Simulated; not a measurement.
The relaxed structure here is a generated cell of MoS2: the first start was made by placing the elements on the sites of a structure type, and the end was not matched to a known phase here, so it may be hypothetical. Known forms of MoS2 include space group No. 160, 194.

The end point of a relaxation of MoS2. Space group Pnnm (No. 58), AFLOW prototype AB2_oP6_58_a_g (as in Fe2C). Method: r2SCAN (plane waves to 500 eV, PAW, scalar-relativistic).

```cif
data_Mo2S4
_chemical_formula_sum 'Mo2 S4'
_space_group_name_H-M_alt 'Pnnm'
_space_group_IT_number 58
_space_group_name_Hall '-P 2 2n'
_cell_length_a 5.25381
_cell_length_b 6.00463
_cell_length_c 3.17429
_cell_angle_alpha 90.000
_cell_angle_beta 90.000
_cell_angle_gamma 90.000
loop_
_atom_site_label
_atom_site_type_symbol
_atom_site_symmetry_multiplicity
_atom_site_Wyckoff_symbol
_atom_site_fract_x
_atom_site_fract_y
_atom_site_fract_z
_atom_site_occupancy
Mo1 Mo 2 a 0.00000 0.00000 0.00000 1
S1 S 4 g 0.19701 0.35880 0.00000 1
```

```json
{
  "volume_per_atom": "16.69 Å³",
  "density": "5.31 g/cm³",
  "band_gap": "no gap (metallic)",
  "Density of states at the Fermi level": "about 0.42 states/eV/atom (0.05 eV Fermi–Dirac broadening, 9×8×15 k-mesh)",
  "shortest_distances": "Mo–S 2.39 Å; S–S 2.68 Å; Mo–Mo 3.17 Å",
  "k-mesh": "9×8×15"
}
```

Band energies at high-symmetry points (eV from the Fermi level; labels of this space group; no spin-orbit coupling), from −5 eV up to 2.5 eV:

```
point                                                                                     energies
-----  -------------------------------------------------------------------------------------------
Γ           -4.74 -3.90 -3.87 -3.54 -3.48 -2.04 -1.88 -1.24 -0.52 -0.36 -0.12 -0.09 0.22 0.26 0.70
X      -4.57 -4.57 -4.28 -4.28 -3.69 -3.69 -1.74 -1.74 -1.40 -1.40 -1.16 -1.16 1.30 1.30 1.85 1.85
S      -4.63 -4.63 -3.81 -3.81 -3.22 -3.22 -2.62 -2.62 -1.72 -1.72 -0.60 -0.60 0.10 0.10 2.36 2.36
Y                  -4.30 -4.30 -3.44 -3.44 -1.84 -1.84 -1.52 -1.52 -0.85 -0.85 1.16 1.16 1.60 1.60
Z                  -4.73 -4.73 -4.43 -4.43 -4.24 -4.24 -2.02 -2.02 -0.14 -0.14 1.87 1.87 2.22 2.22
U                            -4.49 -4.49 -3.57 -3.57 -1.04 -1.04 -0.16 -0.16 -0.05 -0.05 2.26 2.26
R                  -4.66 -4.66 -4.64 -4.64 -2.84 -2.84 -1.81 -1.81 -0.28 -0.28 0.96 0.96 2.20 2.20
T                  -4.22 -4.22 -4.14 -4.14 -2.75 -2.75 -2.59 -2.59 -1.36 -1.36 1.49 1.49 2.45 2.45
```

The calculation was run without spin polarisation, so magnetic order was not tested.

The run could not lose the symmetry of its start; a randomly shaken copy of 12 atoms returns to this structure.
